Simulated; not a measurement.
The relaxed structure here is a generated cell of AlNi3: the first start was made by placing the elements on the sites of a structure type, and the end was not matched to a known phase here, so it may be hypothetical. Known forms of AlNi3 include space group No. 221.

One stationary structure of AlNi3. Computed with PBE (plane waves to 420 eV, PAW, scalar-relativistic).

```
CELL_PARAMETERS angstrom
      3.61654     0.00000     0.00000
      0.00000     3.44547     0.00000
      0.00000     0.00000     7.32744
ATOMIC_POSITIONS crystal
  Ni 0.75000 0.00000 0.87978
  Ni 0.25000 0.00000 0.12022
  Ni 0.75000 0.00000 0.37507
  Ni 0.25000 0.50000 0.87945
  Ni 0.25000 0.00000 0.62493
  Ni 0.75000 0.50000 0.12055
  Al 0.75000 0.50000 0.64211
  Al 0.25000 0.50000 0.35789
```

Task: Find the space group and the Wyckoff positions (tolerance 0.01 Å).

Result: Space group Pmma (No. 51); a = 3.617 Å, b = 3.445 Å, c = 7.327 Å, α = β = γ = 90.00°

```
atom  site  symmetry       x       y       z
----  ----  --------  ------  ------  ------
Ni      2e       mm2  0.2500  0.0000  0.1202
Ni      2e       mm2  0.2500  0.0000  0.6249
Ni      2f       mm2  0.7500  0.5000  0.1205
Al      2f       mm2  0.2500  0.5000  0.3579
```

Task: Give the shortest distances between elements (the closest pairs, up to four, under 3.6 Å).

Result: Al–Ni 2.45 Å; Ni–Ni 2.47 Å; Al–Al 2.76 Å.

The volume per atom is 11.41 Å³, the band gap is zero (metallic) and the density of states at the Fermi level comes out as about 0.92 states/eV/atom (0.05 eV Fermi–Dirac broadening, 13×14×7 k-mesh).

No spin polarisation in the result. A magnetic state may lie lower.

It was reached from a disturbed copy of a P6/mmm (No. 191) cell (AFLOW prototype A3B_hP4_191_bc_a (as in Li3N)), against which it lies -1.03 eV/atom.
